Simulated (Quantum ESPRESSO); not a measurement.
Mg(BH₄)₂, space group P-3m1 (No. 164):

```xyz
11
Lattice="4.2770 0.0000 0.0000 -2.1385 3.7040 0.0000 0.0000 0.0000 5.3659" Properties=species:S:1:pos:R:3 pbc="T T T"
Mg     0.0000     0.0000     0.0000
B      2.1385     1.2347     4.2693
B      0.0000     2.4693     1.0966
H      1.1896     0.6868     3.8214
H      0.9489     3.0172     1.5445
H      3.0874     0.6868     3.8214
H     -0.9489     3.0172     1.5445
H      2.1385     2.3304     3.8214
H      0.0000     1.3736     1.5445
H      2.1385     1.2347     0.1232
H      0.0000     2.4693     5.2427
```
The cell was made here from a computed Materials Project entry: H4 and its equivalents moved by 0.04 Å along (0.77, 0.44, 0.46), space group kept. The parent is Mg(BH4)2 in P-3m1; whether this form has been observed was not checked. Stability against distortions was not tested.

```csv
site,Wyckoff letter,site symmetry
Mg,a,-3m
B,d,3m
H1,i,m
H2,d,3m
```

Cores are frozen. Against all-electron runs on small test molecules, this scheme's |Vzz| missed by −3 to +1 % on H. Mg had no test against all-electron runs.

Question: Where does symmetry force the field gradient to vanish or to be axial, and what does a PBE PAW density (pw.x of a modified build of Quantum ESPRESSO, JTH datasets) with the all-electron reconstruction of Petrilli and co-workers give?

Answer: 
| site | by symmetry | Vzz (a.u.) | η_Q |
|---|---|---|---|
| Mg | axial, η = 0 (an axis of order 3 or more) | -0.041 | 0.00 |
| B | axial, η = 0 (an axis of order 3 or more) | under 0.02 | – |
| H1 | η is free | 0.222 | 0.13 |
| H2 | axial, η = 0 (an axis of order 3 or more) | 0.171 | 0.00 |
